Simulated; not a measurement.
An input:

Input:
```yaml
crystal:
  lattice:
    - [3.7245721732, 0.0, 0.0]
    - [0.0, 3.7245721732, 0.0]
    - [0.0, 0.0, 7.4491443465]
  atoms:
    - { symbol: Eu, position: [0.0, 0.0, 0.0] }
    - { symbol: Zn, position: [0.5, 0.5, 0.25] }
    - { symbol: Eu, position: [0.0, 0.0, 0.5] }
    - { symbol: Zn, position: [0.5, 0.5, 0.75] }
kpoints:
  mp_grid: { grid: [11, 11, 6] }
hamiltonian:
  xc: r2scan
  pseudopotentials: { kind: paw }
magnetization: { spin_polarized: true }
scf:
  occupations: { method: gaussian, width: 0.1 }
relax:
  f_tol: 0.01
  max_steps: 60
  cell: { stress_tol: 0.008 }
output: { eigenvalues: true, populations: true }
```

The run started spin-polarised (site moments not listed) and kept its antiferromagnetic order, with Eu layers alternating along c.

Q: How many symmetry operations and irreducible k-points will the run report?

A: 16 operations, 84 of 726 k-points.

Q: With a cutoff of 500 eV, how many plane waves at Γ?

A: 2635.

It took roughly 7 core-minutes on shared server cores.

Space group Pm-3m (CsCl type). The workflow started from a Materials Project entry (that database holds measured and hypothetical structures alike); the Crystallography Open Database files this formula in space group No. 221, but the cells were not matched. Its standing as an ambient phase is unchecked. The r²SCAN relaxation kept the symmetry of its start, as lowered by the spin order; its stability against distortions is not shown here. The last run of the workflow is antiferromagnetic, chosen from 3 collinear starts compared on coarse meshes (ties went to the first, and starts can fall back to one state), not a proven ground state. The 4f shell is in the valence, and the state reached may lie above the lowest one. No Hubbard U is applied. Point labels and valley counts follow the cell and symmetry of the run, lower than the named group. Spin–orbit coupling is left out wherever it is not named.

Potentials: the later of the program's two PAW sets.

The program is a plane-wave DFT code.
